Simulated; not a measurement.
**Zn$_{3}$P: distorted cells**

Method: DFT PBEsol, scalar-relativistic, plane waves, PAW.

Cutoff 420 eV; k points 10×10×10 on the computed 4-atom cell (Γ-centred); Gaussian smearing, width 0.10 eV; no spin polarisation.

Reference cell:

```yaml
crystal:
  lattice:
    - [3.97552, 0.00000, 0.00000]
    - [0.00000, 3.97552, 0.00000]
    - [0.00000, 0.00000, 3.97552]
  atoms:
    - { symbol: Zn, position: [0.00000, 0.50000, 0.50000] }
    - { symbol: Zn, position: [0.50000, 0.00000, 0.50000] }
    - { symbol: Zn, position: [0.50000, 0.50000, 0.00000] }
    - { symbol: P, position: [0.00000, 0.00000, 0.00000] }
```

Each variant moves atoms of this cell by the vectors given, if any (Å), and then applies a symmetric strain (tensor components, Cartesian axes). The reference cell isn't relaxed at this level. Energies are per atom at zero smearing, counted from the lowest variant. Pressure is positive in compression.

1. strain (xx yy zz yz xz xy, %) 4.13 4.13 4.13 0.00 0.00 0.00
2. strain (xx yy zz yz xz xy, %) -2.09 -4.35 -3.82 1.59 2.00 1.34; moves: Zn1 (-0.033, 0.020, -0.075); Zn2 (0.004, -0.020, 0.089); Zn3 (0.026, 0.066, 0.079); P4 (0.003, -0.066, -0.093)
3. strain (xx yy zz yz xz xy, %) -1.21 -1.21 -2.71 0.00 0.00 0.00; moves: Zn1 (0.000, 0.000, -0.058); Zn2 (0.000, 0.000, -0.058); Zn3 (0.000, 0.000, 0.038); P4 (0.000, 0.000, 0.079)
4. strain (xx yy zz yz xz xy, %) 1.61 -4.39 1.61 0.00 0.00 0.00; moves: Zn1 (0.000, 0.060, 0.000); Zn2 (0.000, -0.062, 0.000); Zn3 (0.000, 0.060, 0.000); P4 (0.000, -0.058, 0.000)

```
result  ΔE (meV/atom) P (GPa) largest force (eV/Å)
     A            0.0    -0.92                  0.43
     B          119.1   -11.23                  0.00
     C           14.0    -4.02                  0.38
     D            7.2     4.66                  0.42
```

(1) Which variant gave which result?

Answers

(1) A is 3, B is 1, C is 4, D is 2. The pressure falls as the cell grows: from the smallest volume to the largest the variants are 2, 3, 4, 1.

Run times: 4 timed runs behind this (PBEsol single point; inputs of 4 atoms) took 8.3 s to 1.8 min of wall time each, on one thread (processor not recorded). The program was a development build.
